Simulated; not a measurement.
A starting guess for Mo2N:

```yaml
crystal:
  lattice:
    - [3.98184, 0.00000, 0.00000]
    - [-1.99092, 3.44837, 0.00000]
    - [0.00000, 0.00000, 4.87885]
  atoms:
    - { symbol: N, position: [0.33333, 0.66667, 0.25000] }
    - { symbol: N, position: [0.66667, 0.33333, 0.75000] }
    - { symbol: Mo, position: [0.00000, 0.00000, 0.00000] }
    - { symbol: Mo, position: [0.00000, 0.00000, 0.50000] }
    - { symbol: Mo, position: [0.33333, 0.66667, 0.75000] }
    - { symbol: Mo, position: [0.66667, 0.33333, 0.25000] }
```

Task: What pressure does plane-wave PAW PBE find here?

Result: 32.1 GPa.

Task: Cell and atoms are relaxed under the start's symmetry. What changes?

Result: The volume grows by 12.5 % and the energy changes by -185 meV/atom; space group P6_3/mmc. Structure at the end of this first relaxation, on a coarse k-mesh:
```yaml
crystal:
  lattice:
    - [4.33739, 0.00000, 0.00000]
    - [-2.16870, 3.75629, 0.00000]
    - [0.00000, 0.00000, 4.62474]
  atoms:
    - { symbol: N, position: [0.33333, 0.66667, 0.25000] }
    - { symbol: N, position: [0.66667, 0.33333, 0.75000] }
    - { symbol: Mo, position: [0.00000, 0.00000, 0.00000] }
    - { symbol: Mo, position: [0.00000, 0.00000, 0.50000] }
    - { symbol: Mo, position: [0.33333, 0.66667, 0.75000] }
    - { symbol: Mo, position: [0.66667, 0.33333, 0.25000] }
```

The cell is a constructed one: a structure type filled with these elements; neither database checked (COD, Materials Project) lists it. COD files the formula under space group No. 141, so this cell is another polymorph or a model. Its standing as an ambient phase is unchecked. The PBE relaxation kept the symmetry of its start; its stability against distortions is not shown here. No spin polarisation was allowed.

Potentials: the later of the program's two PAW sets.
